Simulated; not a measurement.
## Is this Ga₃B₂As stable against decomposition?

All numbers below come from DFT PBE, scalar-relativistic, plane waves, PAW. Settings: cutoff 420 eV, Γ-centred meshes spaced at most about 0.3 Å⁻¹, and about 0.25 Å⁻¹ or finer for metals (2π included), Gaussian smearing. No spin polarisation.

Formation energies are uncorrected and refer to the elements' standard structures at the same level.

Temperature and zero-point effects are left out. The reference form of As is held partly by dispersion forces, which this level lacks.

The competitors are the elements and 4 reference phases of this chemical system (from databases or known types: B6As, BAs, Ga3As, GaAs), relaxed at the same level; other known phases may be missing.

The candidate was reached from: NaH2Pd3 type (Cmmm).

```cif
data_structure
_symmetry_space_group_name_H-M 'P 1'
_symmetry_Int_Tables_number 1
_cell_length_a 5.4953
_cell_length_b 5.4953
_cell_length_c 3.1370
_cell_angle_alpha 90.000
_cell_angle_beta 90.000
_cell_angle_gamma 105.474
_cell_volume 91.30
loop_
_atom_site_label
_atom_site_type_symbol
_atom_site_fract_x
_atom_site_fract_y
_atom_site_fract_z
_atom_site_occupancy
Ga1 Ga 0.00000 0.00000 0.00000 1
Ga2 Ga 0.50000 0.00000 0.50000 1
Ga3 Ga 0.00000 0.50000 0.50000 1
B1 B 0.24144 0.75856 0.00000 1
B2 B 0.75856 0.24144 0.00000 1
As1 As 0.50000 0.50000 0.00000 1
```

The lowest competing mixture at this composition:

```csv
phase,space group,source,share of atoms,ΔE_f (eV/atom)
Ga,-,element,0.3889,-0.0013
B6As,R-3m (No. 166),Materials Project,0.3889,-0.174
GaAs,F-43m (No. 216),COD,0.2222,-0.352
```

The lowest database cell of Ga (-0.0013) lies slightly below the reference, hence the non-zero entry.

Task: What are the hull's energy here, the candidate's formation energy and its margin?

Result: The hull lies at -0.146 eV/atom, the weighted sum of the last column. The candidate has 0.619 eV/atom, which is 0.77 eV/atom above it. The candidate matches no cell in the subsets of the Crystallography Open Database and the Materials Project at hand. The margin is far too high for a likely synthesis.
